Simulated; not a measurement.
## Which starts lead to the lowest Al4Ru3 cell?

The calculation used DFT PBE, scalar-relativistic, plane waves, PAW. Each cell gets a short relaxation within its symmetry: 420 eV, a coarse mesh through Γ, smearing of 0.2 eV, at most 16 steps to 0.08 eV/Å and 0.8 GPa. No spin polarisation. Energies are free energies per atom, good to about 0.1 eV/atom between metallic cells, end volumes are rough, and groups of ends are read at 0.1 Å.

The candidates are structure types from databases with the species swapped, cells proposed by chemical analogy and random cells on Wyckoff sites, with guessed sizes.

| # | made from | sites | V start (Å³/atom) |
| --- | --- | --- | --- |
| 1 | random sites (P6/mmm) | Al 2e, 2d; Ru 3g | 15.6 |
| 2 | proposed by analogy (Pm-3n) | Al 8e; Ru 6c | 14.0 |
| 3 | Zr4Al3 cell (P6/mmm) | Al 2e, 2d; Ru 3f | 17.7 |
| 4 | Zr3Se4 cell (Cmmm) | Al 4j, 4g; Ru 4e, 2d | 14.2 |
| 5 | random sites (P6/mmm) | Al 4h; Ru 2d, 1a | 14.4 |
| 6 | proposed by analogy (I4/mmm) | Al 4e, 4e; Ru 4e, 2a | 14.0 |
| 7 | random sites (I4/mmm) | Al 8j; Ru 4d, 2b | 17.3 |
| 8 | random sites (Pm-3m) | Al 3c, 1b; Ru 3d | 16.3 |
| 9 | random sites (F-43m) | Al 16e; Ru 4b, 4c, 4d | 14.0 |
| 10 | proposed by analogy (R-3m) | Al 6c, 6c; Ru 6c, 3b | 14.0 |
| 11 | Nb4N3 cell (I4/mmm) | Al 4c, 4e; Ru 4d, 2a | 13.1 |
| 12 | Ti4H3 cell (P-42m) | Al 4n; Ru 1a, 1c, 1d | 14.2 |
| 13 | random sites (P4mm) | Al 2c, 1a, 1a; Ru 1a, 2c | 17.8 |
| 14 | random sites (P6mm) | Al 2b, 1a, 1a; Ru 3c | 15.8 |
| 15 | random sites (P6/mmm) | Al 2d, 2c; Ru 3g | 15.7 |
| 16 | proposed by analogy (P6/mmm) | Al 2e, 2d; Ru 3f | 14.0 |
| 17 | random sites (P6mm) | Al 3c, 1a; Ru 3c | 14.1 |
| 18 | Sn3As4 cell (P-43m) | Al 4e; Ru 3d | 16.1 |
| 19 | random sites (P-62m) | Al 3g, 1b; Ru 2e, 1a | 17.2 |
| 20 | random sites (P6/mmm) | Al 3g, 1a; Ru 3f | 16.2 |
| 21 | random sites (P4/mmm) | Al 4i; Ru 1d, 2e | 14.3 |
| 22 | random sites (F-43m) | Al 16e; Ru 4b, 4d, 4a | 14.7 |
| 23 | random sites (P4mm) | Al 4d; Ru 2c, 1b | 16.6 |

Task: Which candidates end lowest after the short relaxation, and how do the others rank?

Result: The lowest end has space group I4/mmm (No. 139) and 13.7 Å³/atom; only candidate 6 reaches it. The lowest start before relaxing, candidate 6, is that one.

```tsv
#	E start (eV/atom)	E end (eV/atom)	end group	V end (Å³/atom)	finished	same end as
6	0.05	0.00	I4/mmm	13.7	yes	-
23	3.92	0.11	P4/mmm	15.1	stopped early	-
10	0.23	0.17	R-3m	15.0	yes	-
16	0.69	0.55	P6/mmm	15.4	yes	-
14	1.55	0.56	P6/mmm	15.4	yes	16
3	0.73	0.56	P6/mmm	15.5	yes	16
4	0.90	0.59	Cmmm	15.8	yes	-
11	1.21	0.64	I4/mmm	16.6	yes	-
20	1.36	0.97	P6/mmm	17.3	yes	-
17	3.65	0.97	P6/mmm	17.3	yes	20
5	1.38	1.08	P6/mmm	17.3	yes	-
12	3.21	1.11	P-42m	17.7	stopped early	-
18	1.71	1.31	P-43m	18.0	yes	-
13	3.43	1.40	P4mm	21.9	stopped early	-
2	2.56	1.46	Pm-3n	20.8	yes	-
8	1.50	1.47	Pm-3m	17.3	yes	-
21	5.00	1.66	P4/mmm	22.5	yes	-
7	4.30	1.70	I4/mmm	30.7	stopped early	-
22	4.72	2.29	F-43m	21.3	yes	-
9	6.94	2.29	F-43m	21.1	yes	22
19	5.70	2.43	P6/mmm	31.3	yes	-
15	8.72	2.67	P6/mmm	35.7	yes	-
1	11.08	3.08	P6/mmm	35.7	yes	-
```

Energies count from the lowest end; groups are read at 0.1 Å. Cells stopped early, at the step cap or the time limit, are upper bounds. Ends are matched loosely, so a merged end can be a slightly distorted copy, and ends listed apart can be strained forms of one structure.

The runs shown took about 16 CPU minutes on AMD EPYC 7R43 64-Core Processor (Zen 3), a shared host. Some candidate types were left out of the draw beforehand, so a known form may be missing.
